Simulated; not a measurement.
The following input was run with an electronic-structure code.

```yaml
crystal:
  lattice:
    - [3.77661817, 0.0, 0.0]
    - [0.0, 3.77661817, 0.0]
    - [0.0, 0.0, 3.89252461]
  atoms:
    - { symbol: Cr, position: [0.0, 0.0, 0.0] }
    - { symbol: Re, position: [0.0, 0.5, 0.5109812035] }
    - { symbol: Re, position: [0.5, 0.0, 0.4890187965] }
    - { symbol: Re, position: [0.5, 0.5, 0.0] }
basis:
  ecutwfc: 420
kpoints:
  mp_grid: { grid: [10, 10, 10] }
hamiltonian:
  xc: pbesol
scf:
  occupations: { method: gaussian, width: 0.1 }
output:
  forces: true
  stress: true
  eigenvalues: true
  write_density: true
  write_potential: true
  elf: true
  volumetric_format: npy
```

Run as
```bash
dft run input.yaml --threads 1 --pin off --max-ram 2560MiB --backend cpu --events-out ev --progress --plain --runs-dir out
```

Theory: DFT PBEsol, scalar-relativistic, plane waves, PAW.

Part of what the program printed, abridged (final results; tables in files aren't shown):

```
SCF 1 converged in 6 iterations: F = -35560.335267 eV  dr2 = 4.60e-8
SCF converged after 6 iterations
Free energy (F): -35560.335267 eV
Harris-Foulkes:  -35560.335267 eV  (|F-HF|=3.94e-8)
Internal energy: -35560.315188 eV  (E = F + TS)
E sigma→0 (E₀):  -35560.325228 eV
Entropy (-TS):   -0.020079 eV (-5.020 meV/atom)
Fermi energy:    23.084488 eV
--- Per-component energies (eV) ---
  E_band       = -352.135140
  E_kinetic    = 1970.589715
  E_local      = -3467.704435  (includes V_loc(G=0)·N_el)
  E_nonlocal   = 232.547951
  E_hartree    = 1339.898269
  E_xc         = -1344.091677
  E_vxc        = -1091.931569  (∫ρ·V_xc dr)
  E_paw        = -26759.822357  (= ΣΔE_a)
  E_vpaw       = -675.440584  (= ΣTr[D̂ρ^β])
  E_aug_tail   = 0.000161  (compensation charges beyond the density's cutoff)
  E_ewald      = -7532.592601
  E_core_change = 0.859784  (= ΣΔE_core)
  E_smearing   = -0.020079  (= −TS)
--- Forces (eV/Å), atoms counted from 1 ---
  atom   1  Cr     0.00000000     0.00000000     0.00000000
  atom   2  Re     0.00000000     0.00000000    -0.37268029
  atom   3  Re     0.00000000     0.00000000     0.37268029
  atom   4  Re     0.00000000     0.00000000     0.00000000
--- Stress (GPa, compression-positive) ---
        3.110410       0.000000       0.000000
        0.000000       3.110410       0.000000
        0.000000       0.000000      -4.173455
  P = ⅓ Tr σ = 0.6825 GPa (6.825 kbar)
--- Band table (eV; the first three rows and the last of 126) ---
  k-point 0: bands = ["-56.8258", "-56.6744", "-56.6701", "-48.1071", "-19.7154", "-19.7112", "-19.7112", "-19.0682", "-19.0682", "-19.0611", "-18.5322", "-18.5322", "-18.5305", "-18.1820", "-18.1640", "-18.1640", "13.3725", "16.1114", "17.0647", "17.1425", "17.5899", "17.5899", "17.6213", "21.4934", "21.8433", "21.8433", "24.0966", "24.5121", "25.6120", "26.2368", "26.2696", "26.2696", "26.3554", "26.3554", "26.4183", "26.5246"]
  k-point 1: bands = ["-56.8229", "-56.6782", "-56.6693", "-48.1072", "-19.7045", "-19.7045", "-19.7041", "-19.0648", "-19.0648", "-19.0502", "-18.5353", "-18.5353", "-18.5322", "-18.2104", "-18.1731", "-18.1731", "13.5224", "16.2194", "17.1143", "17.2739", "17.6816", "17.7008", "17.7008", "21.3771", "21.9191", "21.9191", "23.9608", "24.5360", "25.1126", "25.1126", "25.1608", "25.9465", "26.3683", "26.5168", "26.7675", "26.7675"]
  k-point 2: bands = ["-56.8146", "-56.6871", "-56.6685", "-48.1073", "-19.6865", "-19.6865", "-19.6747", "-19.0555", "-19.0555", "-19.0149", "-18.5429", "-18.5429", "-18.5369", "-18.2913", "-18.1976", "-18.1976", "13.9564", "16.5233", "17.2411", "17.6494", "17.8568", "18.0290", "18.0290", "21.0593", "22.1406", "22.1406", "23.5743", "23.8258", "23.8258", "24.0817", "24.6144", "25.2319", "25.9966", "26.2400", "26.2400", "26.4985"]
  k-point 125: bands = ["-56.7263", "-56.7263", "-56.7152", "-48.1072", "-19.7722", "-19.7722", "-19.7681", "-19.5364", "-18.9236", "-18.8444", "-18.8444", "-18.2865", "-18.2174", "-18.2131", "-18.2131", "-18.1707", "16.6784", "16.7124", "16.7124", "16.8125", "20.8684", "20.8684", "21.2796", "21.3282", "21.6105", "21.6105", "21.8094", "22.1441", "23.4457", "23.4457", "23.4467", "23.6281", "25.8770", "25.8770", "26.1045", "26.2330"]
```

The run converged.

Spin–orbit coupling is left out, which can shift energies with elements as heavy as these. Spin polarisation was left out, and a magnetic state may lie lower.

Run time: the PBEsol single point behind this (4 atoms in its input) took 11 s on one thread (processor not recorded). The program was a development build.
